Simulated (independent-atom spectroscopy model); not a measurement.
Simulated without chemical shifts from Dirac-Slater cross sections, dipole angular factors and TPP-2M paths; analyser transmission is flat. The TPP-2M gap parameter is set to 0, which shortens the paths if the solid is an insulator. At this photon energy non-dipole terms are ignored and TPP-2M is extrapolated. Listed are full shells bound by more than 14 eV, with kinetic energy above 150 eV and area above 1 % of the strongest (a doublet is listed only if both partners pass the cuts on binding and kinetic energy, and then whole if its stronger partner passes 1 %); Auger lines and the 2s levels of N, O and F are left out, and shallow levels are bands in real solids. Conditions: photon energy 9251.7 eV, 90° between source and analyser; density 6.296 g/cm³.

Problem. Every element of the compound shows at least one peak. Which elements are present, and in what ratio?

| binding energy (eV) | relative intensity |
| --- | --- |
| 44.3 | 1.5 |
| 44.5 | 3.7 |
| 58.0 | 2.3 |
| 73.5 | 4.8 |
| 84.0 | 2.6 |
| 122.9 | 3.4 |
| 278.5 | 12.0 |
| 293.1 | 9.4 |
| 346.2 | 1.8 |
| 349.7 | 0.97 |
| 438.4 | 10.9 |
| 443.9 | 3.2 |
| 451.4 | 2.3 |
| 470.7 | 22.8 |
| 532.0 | 11.8 |
| 549.1 | 13.3 |
| 658.2 | 12.8 |
| 665.3 | 16.8 |
| 703.2 | 9.6 |
| 827.2 | 15.8 |
| 1960.0 | 50.9 |
| 2031.0 | 39.3 |
| 2457.0 | 81.2 |
| 2792.0 | 44.3 |
| 3049.0 | 36.6 |
| 3730.0 | 74.7 |
| 3938.0 | 41.8 |
| 4038.5 | 100.0 |
| 4238.0 | 51.6 |

In this model the signal per atom, relative to the largest, is 0.616 for the peak at 4038.5, 1.00 for the peak at 2457.0, 0.920 for the peak at 3730.0, 0.0243 for the peak at 532.0.

Solution. Ca₂InOsO₆. Assignments: 44.3 Ca 3s, 44.5 Os 5p3/2, 58.0 Os 5p1/2, 73.5 In 4p, 84.0 Os 5s, 122.9 In 4s, 278.5 Os 4d5/2, 293.1 Os 4d3/2, 346.2 Ca 2p3/2, 349.7 Ca 2p1/2, 438.4 Ca 2s, 443.9 In 3d5/2, 451.4 In 3d3/2, 470.7 Os 4p3/2, 532.0 O 1s, 549.1 Os 4p1/2, 658.2 Os 4s, 665.3 In 3p3/2, 703.2 In 3p1/2, 827.2 In 3s, 1960.0 Os 3d5/2, 2031.0 Os 3d3/2, 2457.0 Os 3p3/2, 2792.0 Os 3p1/2, 3049.0 Os 3s, 3730.0 In 2p3/2, 3938.0 In 2p1/2, 4038.5 Ca 1s, 4238.0 In 2s. Intensity over signal per atom gives Ca 100.0/0.616 ≈ 160, Os 81.2/1.00 ≈ 81, In 74.7/0.920 ≈ 81, O 11.8/0.0243 ≈ 490, in the ratio 2 : 1 : 1 : 6.
